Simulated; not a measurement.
Relaxing AcPd2, relaxed from a MoPt2-type start to space group I4/mmm (read at 0.02 Å)

The computed numbers are results of PBEsol, scalar-relativistic (no spin polarisation) in a plane-wave PAW code at 600 eV, Γ-centred 12×12×12 mesh, 0.05 eV Gaussian smearing; PAW files: the program's generated set soft_2.

This is a trial structure made by placing the elements on a prototype's sites, so it needn't be the stable form.

The first cell:

```cif
data_structure
_symmetry_space_group_name_H-M 'P 1'
_symmetry_Int_Tables_number 1
_cell_length_a 5.7582
_cell_length_b 5.7582
_cell_length_c 5.7582
_cell_angle_alpha 146.483
_cell_angle_beta 131.512
_cell_angle_gamma 60.232
_cell_volume 78.21
loop_
_atom_site_label
_atom_site_type_symbol
_atom_site_fract_x
_atom_site_fract_y
_atom_site_fract_z
_atom_site_occupancy
Ac1 Ac 0.00000 0.00000 0.00000 1
Pd1 Pd 0.64667 0.64667 0.00000 1
Pd2 Pd 0.35333 0.35333 0.00000 1
```

The first steps of the search for zero pressure:

```tsv
run	level	k-mesh	kind	V (Å³/atom)	P (GPa)	gap on the mesh (eV)
1	PBEsol	8×8×8	fixed cell	26.07	-8.7	metal
2	PBEsol	8×8×8	shape and atoms relaxed, volume fixed	26.07	-8.1	metal
```

(1) At which volume does PBEsol reach zero pressure?

Answer:

(1) 21.75 Å³/atom, about 16.6 % under the start.

The steps that followed:

```tsv
run	level	k-mesh	kind	V (Å³/atom)	P (GPa)	E − E(final) (meV/atom)	gap on the mesh (eV)
3	PBEsol	8×8×8	shape and atoms relaxed, volume fixed	24.77	-7.4	–	metal
4	PBEsol	8×8×8	shape and atoms relaxed, volume fixed	23.53	-5.0	–	metal
5	PBEsol	8×8×8	shape and atoms relaxed, volume fixed	22.35	-2.0	–	metal
6	PBEsol	8×8×8	shape and atoms relaxed, volume fixed	21.75	0.0	–	metal
7	PBEsol	12×12×12	shape and atoms relaxed, volume fixed	21.75	0.0	0.0	metal
```

The cell is relaxed to zero pressure at this level.

The final structure (symmetry read at 0.01 Å). Symmetry: I4/mmm, No. 139, tetragonal system. The conventional cell has a = 3.753 Å, b = 3.753 Å, c = 9.265 Å, α = 90.00°, β = 90.00°, γ = 90.00°. Ac (site symmetry 4/mmm) has 10 Pd at 3.02 to 3.11 Å as nearest neighbours. Pd (site symmetry 4mm) has 5 Pd at 3.00 to 3.23 Å and 5 Ac at 3.02 to 3.11 Å as nearest neighbours. (Neighbours are counted to 15 % beyond the shortest distance.)

- At the final geometry the gap, band path included, is zero (metallic).
- Against the elements' standard states, run alike and uncorrected, the formation energy is -0.54 eV/atom.
- The runs in the table took roughly 13 core-minutes.

**Reading the result.**

The calculation's cell holds 57 valence electrons, an odd number. Without magnetic order each band takes two, so one stays part-filled and the crystal must be a metal. (Only strong correlation, outside this picture, could make a Mott insulator of it.)

No spin–orbit coupling, a notable omission for heavy elements.
